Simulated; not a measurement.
How far is this Hf5Te from the hull?

Method: DFT PBE, scalar-relativistic, plane waves, PAW. All cells share a 420 eV cutoff and Γ-centred k meshes spaced at most about 0.3 Å⁻¹ (about 0.25 or finer for metals, 2π included). No spin polarisation.

Formation energies are uncorrected and refer to the elements' standard structures at the same level.

These are static total energies at zero pressure. Weakly bound directions are ill-defined at this level, which has no dispersion term (Hf3Te2 I4/mmm). These runs have no spin–orbit coupling, which can matter for Hf and Te. The reference form of Te is held partly by dispersion forces, which this level lacks.

The competitors are the elements and 6 reference phases of this chemical system (from databases or known types: Hf2Te, Hf2Te3, Hf3Te2, HfTe2, HfTe3, HfTe5), relaxed at the same level; other known phases may be missing.

The candidate was reached from: random cell.

```xyz
6
Lattice="2.9333 1.6936 4.6281 -2.9333 1.6936 4.6281 0.0000 -3.3871 4.6281" Properties=species:S:1:pos:R:3 pbc="T T T"
Hf    0.0000    0.0000    1.5985
Hf    0.0000    0.0000   12.2858
Hf    1.4667   -0.8468    4.6281
Hf    0.0000    1.6936    4.6281
Hf   -1.4667   -0.8468    4.6281
Te    0.0000    0.0000    6.9421
```

The lowest competing mixture at this composition:

```json
{"phase": "Hf", "space group": "-", "source": "element", "share of atoms": "0.5833", "ΔE_f (eV/atom)": "-0.0012"}
{"phase": "Hf3Te2", "space group": "I4/mmm (No. 139)", "source": "Materials Project", "share of atoms": "0.4167", "ΔE_f (eV/atom)": "-0.601"}
```

The lowest database cell of Hf (-0.0012) lies slightly below the reference, hence the non-zero entry.

Task: What are the hull's energy here, the candidate's formation energy and its margin?

Result: The hull lies at -0.251 eV/atom, the weighted sum of the last column. The candidate has 0.011 eV/atom, which is 0.26 eV/atom above it. The candidate matches no cell in the subsets of the Crystallography Open Database and the Materials Project at hand. A phase this far over the hull is unlikely to be made.
